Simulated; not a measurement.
An unnamed-code run. Input:

Unnamed-code input:
```yaml
crystal:
  lattice:
    - [3.24, 0.0, 0.0]
    - [0.0, 3.24, 0.0]
    - [0.0, 0.0, 6.42]
  atoms:
    - { symbol: Si, position: [0.0, 0.0, 0.25] }
    - { symbol: Si, position: [0.0, 0.0, 0.75] }
    - { symbol: C, position: [0.0, 0.5, 0.104361] }
    - { symbol: C, position: [0.5, 0.0, 0.604361] }
    - { symbol: C, position: [0.0, 0.5, 0.895639] }
    - { symbol: C, position: [0.5, 0.0, 0.395639] }
kpoints:
  mp_grid: { grid: [7, 7, 4] }
basis: { xc_grid: 2 }
hamiltonian:
  xc: pbesol
  pseudopotentials: { kind: paw }
scf:
  occupations: { method: gaussian, width: 0.05 }
relax:
  f_tol: 0.02
  max_steps: 150
  cell: {}
output: { eigenvalues: true }
```

Output (shortened):

```
Relaxation: its limit of steps is 150 (relax.max_steps)
Pseudopotentials: kind: paw
Pseudopotential: Si, paw, valence charge 4
Pseudopotential: C, paw, valence charge 4
Functional definition: PBEsol
Crystal: 6 atoms, lattice volume = 67.395 Å³
Basis set: ecut = 420 eV, 1341 PW (Γ), exchange–correlation on 48×48×90 points (8 copies of the dense FFT grid, shifted against one another)
Bands: 18, of which v1, the nominal top of the filled ones, is band 12 counted from 1 (11 counted from 0)
Symmetry: 16 space group operations
Space group: P42/mmc (ITA 131), of the structure as read, at distance tolerance 4.1e-5 Å
k-points: 30 of 196
PAW frozen core: Si, regenerated for the run's functional, and the local potential with it
PAW frozen core: C, regenerated for the run's functional, and the local potential with it
Initial wavefunctions: pseudopotential atomic-orbital guess
Eigensolver: davidson
Functional: x = pbesol(κ = 0.804, μ = 0.12345679012345678), c = pbesol(β = 0.046)
all-band conjugate gradients solve this SCF's bands
SCF 1 converged in 6 iterations: F = -2226.725237 eV  dr2 = 2.10e-9
relax step   1: F+E_penalty+E_count = -2226.72523748 eV  Δ(F+E_penalty+E_count) = +0.000e0 eV  max|allowed force component| = 5.510e-1 eV/Å  Δτ_max = 0.0000 Å  P = +8.815 GPa  Ω = 67.395 Å³  (6 SCF iters, dr2 threshold 1.00e-7 eV, accepted)
density extrapolation: transplant  |δρ|_rms = 8.211e-2 e/Å³  SAD shift = 1.738e-2 e/Å³
Crystal: 6 atoms, lattice volume = 68.286 Å³
Basis set: ecut = 420 eV, 1367 PW (Γ), exchange–correlation on 48×48×90 points (8 copies of the dense FFT grid, shifted against one another)
Initial density: handed on by an earlier stage of this run
Initial wavefunctions: those handed on with the density
SCF 2 converged in 6 iterations: F = -2227.118270 eV  dr2 = 2.36e-9
relax step   2: F+E_penalty+E_count = -2227.11827004 eV  Δ(F+E_penalty+E_count) = -3.930e-1 eV  max|allowed force component| = 9.289e-2 eV/Å  Δτ_max = 0.0218 Å  P = +1.954 GPa  Ω = 68.286 Å³  energy of the carried Pulay correction = -1.774e-3 eV  (6 SCF …
density extrapolation: transplant  |δρ|_rms = 7.854e-2 e/Å³  SAD shift = 7.570e-3 e/Å³
Crystal: 6 atoms, lattice volume = 68.414 Å³
Basis set: ecut = 420 eV, 1359 PW (Γ), exchange–correlation on 48×48×90 points (8 copies of the dense FFT grid, shifted against one another)
SCF 3 converged in 6 iterations: F = -2227.155171 eV  dr2 = 3.22e-10
relax step   3: F+E_penalty+E_count = -2227.15517145 eV  Δ(F+E_penalty+E_count) = -3.690e-2 eV  max|allowed force component| = 6.926e-2 eV/Å  Δτ_max = 0.0105 Å  P = +0.049 GPa  Ω = 68.414 Å³  energy of the carried Pulay correction = -2.027e-3 eV  (6 SCF …
density extrapolation: transplant  |δρ|_rms = 7.753e-2 e/Å³  SAD shift = 3.531e-4 e/Å³
Crystal: 6 atoms, lattice volume = 68.467 Å³
SCF 4 converged in 6 iterations: F = -2227.155162 eV  dr2 = 6.18e-13
relax step   4: F+E_penalty+E_count = -2227.15516198 eV  Δ(F+E_penalty+E_count) = +9.467e-6 eV  max|allowed force component| = 3.779e-2 eV/Å  Δτ_max = 0.0002 Å  P = -0.037 GPa  Ω = 68.467 Å³  energy of the carried Pulay correction = -2.131e-3 eV  (6 SCF …
density extrapolation: transplant  |δρ|_rms = 7.749e-2 e/Å³  SAD shift = 2.417e-4 e/Å³
Crystal: 6 atoms, lattice volume = 68.472 Å³
SCF 5 converged in 6 iterations: F = -2227.155180 eV  dr2 = 1.51e-13
relax step   5: F+E_penalty+E_count = -2227.15517983 eV  Δ(F+E_penalty+E_count) = -1.785e-5 eV  max|allowed force component| = 8.588e-4 eV/Å  Δτ_max = 0.0003 Å  P = -0.007 GPa  Ω = 68.472 Å³  energy of the carried Pulay correction = -2.142e-3 eV  (6 SCF …
Crystal: 6 atoms, lattice volume = 68.472 Å³
Basis set: ecut = 420 eV, 1359 PW (Γ), exchange–correlation on 48×48×96 points (8 copies of the dense FFT grid, shifted against one another)
Initial wavefunctions: pseudopotential atomic-orbital guess (no wavefunctions were taken with the density)
SCF 6 converged in 6 iterations: F = -2227.160865 eV  dr2 = 7.02e-14
relax step   6: F+E_penalty+E_count = -2227.16086472 eV  Δ(F+E_penalty+E_count) = -5.685e-3 eV  max|allowed force component| = 6.040e-3 eV/Å  Δτ_max = 0.0000 Å  P = +0.091 GPa  Ω = 68.472 Å³  stress off target by 2.91e-1 GPa  SCF on the basis re-selected at …
density extrapolation: transplant  |δρ|_rms = 7.750e-2 e/Å³  SAD shift = 3.113e-4 e/Å³
Crystal: 6 atoms, lattice volume = 68.491 Å³
SCF 7 converged in 6 iterations: F = -2227.160891 eV  dr2 = 5.51e-13
relax step   7: F+E_penalty+E_count = -2227.16089096 eV  Δ(F+E_penalty+E_count) = -2.624e-5 eV  max|allowed force component| = 1.976e-4 eV/Å  Δτ_max = 0.0004 Å  P = -0.004 GPa  Ω = 68.491 Å³  energy of the carried Pulay correction = -2.279e-5 eV  (6 SCF …
Crystal: 6 atoms, lattice volume = 68.491 Å³
SCF 8 converged in 8 iterations: F = -2227.160888 eV  dr2 = 2.39e-14
relax step   8: F+E_penalty+E_count = -2227.16088806 eV  Δ(F+E_penalty+E_count) = +2.897e-6 eV  max|allowed force component| = 1.542e-4 eV/Å  Δτ_max = 0.0000 Å  P = -0.004 GPa  Ω = 68.491 Å³  stress off target by 1.11e-2 GPa  SCF on the basis re-selected at …
SCF converged after 8 iterations
Stability not checked: this state was not tested for a lower state beside it, because too few of the mixer's solves of this state at the end of the SCF gave a …
Free energy (F): -2227.160888 eV
Harris-Foulkes:  -2227.160888 eV  (|F-HF|=4.55e-13)
Internal energy: -2227.158684 eV  (E = F + TS)
E sigma→0 (E₀):  -2227.159786 eV
Entropy (-TS):   -0.002204 eV (-0.367 meV/atom)
Fermi energy:    7.170380 eV
--- Per-component energies (eV) ---
  E_band       = 8.213826
  E_kinetic    = 440.976095
  E_local      = -551.028639  (includes V_loc(G=0)·N_el)
  E_nonlocal   = 161.018940
  E_hartree    = 159.792434
  E_xc         = -300.137328
  E_vxc        = -330.837152  (∫ρ·V_xc dr)
  E_paw        = -1378.958039  (= ΣΔE_a)
  E_vpaw       = -31.500328  (= ΣTr[D̂ρ^β])
  E_aug_tail   = 0.000041  (compensation charges beyond the density's cutoff)
  E_ewald      = -758.969710
  E_core_change = 0.147523  (= ΣΔE_core)
  E_smearing   = -0.002204  (= −TS)
  E_closure    = 0.000000  (closes the sum)
  Σ components = -2227.160888   (vs F -2227.160888, Δ=0.00e0)
--- Forces (eV/Å), atoms counted from 1 ---
  atom   1  Si     0.00000000     0.00000000     0.00000000
  atom   2  Si     0.00000000     0.00000000     0.00000000
  atom   3  C      0.00000000     0.00000000    -0.00015423
  atom   4  C      0.00000000     0.00000000    -0.00015423
  atom   5  C      0.00000000     0.00000000     0.00015423
  atom   6  C      0.00000000     0.00000000     0.00015423
  max |Σ_I F_I| component: 2.78e-16 eV/Å
--- Stress (GPa, compression-positive) ---
       -0.000102       0.000000       0.000000
        0.000000      -0.000102       0.000000
        0.000000       0.000000      -0.011094
  P = ⅓ Tr σ = -0.0038 GPa (-0.038 kbar)
  The stress holds the Pulay correction. Without it, at fixed plane waves, as pw.x and ABINIT print it: P = -0.3238 GPa
  The stress includes an estimate of the error left by incomplete SCF convergence (largest component 0.0000 GPa).
--- Band table (eV; the first three rows and the last of 30) ---
  k-point 0: bands = ["-8.8474", "-7.2926", "-5.4885", "-0.8404", "0.1758", "2.8247", "2.8247", "4.1753", "5.3451", "5.3451", "6.2119", "6.2119", "8.4371", "10.6191", "11.0434", "11.0434", "11.1846", "14.0763"]
  k-point 1: bands = ["-8.7090", "-7.7105", "-4.8343", "-2.0446", "1.3627", "2.8880", "2.8880", "3.7963", "4.8549", "4.8549", "6.9021", "6.9021", "8.5585", "9.7898", "10.5168", "10.5168", "12.0525", "13.8044"]
  k-point 2: bands = ["-8.3071", "-8.3071", "-3.5436", "-3.5436", "2.7694", "2.7694", "2.9627", "2.9627", "4.5433", "4.5433", "7.5049", "7.5049", "8.9974", "8.9974", "9.9286", "9.9286", "13.0118", "13.0118"]
  k-point 29: bands = ["-6.4597", "-6.4597", "-1.8739", "-1.8739", "-0.6652", "-0.6652", "1.7413", "1.7413", "2.9992", "2.9992", "3.9181", "3.9181", "8.5542", "8.5542", "10.0917", "10.0917", "14.0195", "14.0195"]
  band table: 18 of 18 bands, residual norms ≤ 1.0e-3 eV
--- Relaxed structure (6 steps of the walk, 6 accepted, 2 SCFs on fresh bases) ---
  F+E_penalty+E_count = -2227.16088806 eV   max|allowed force component| = 1.542e-4 eV/Å   (the final SCF, on the basis selected at the relaxed cell)
to start a new deck from the relaxed geometry:
  cell:  # Å, volume = 68.4906 Å³
    - [3.15739283738358, 0.0, 0.0]
    - [0.0, 3.15739283738358, 0.0]
    - [0.0, 0.0, 6.8702702887087455]
  atoms:
    - { symbol: Si, position: [0.0, 0.0, 0.24999999999999997] }
    - { symbol: Si, position: [0.0, 0.0, 0.75] }
    - { symbol: C, position: [0.0, 0.5, 0.09916453126928795] }
    - { symbol: C, position: [0.5, 0.0, 0.5991645312692878] }
    - { symbol: C, position: [0.0, 0.5, 0.9008354687307121] }
    - { symbol: C, position: [0.5, 0.0, 0.40083546873071213] }
```

Cost: very roughly 25 core-seconds on shared cores.

Space group P4_2/mmc. The start of the workflow was typed in or built on a structure type; neither database checked (COD, Materials Project) lists it. Whether it is the stable phase at ambient conditions was not checked. The cell was relaxed with PBEsol under the symmetry of its start; whether a distortion lowers the energy is not shown. Its formation energy is positive at this level, so the cell may be metastable or incomplete.

Potentials: the later of the program's two PAW sets.

The unnamed code is a plane-wave DFT program.
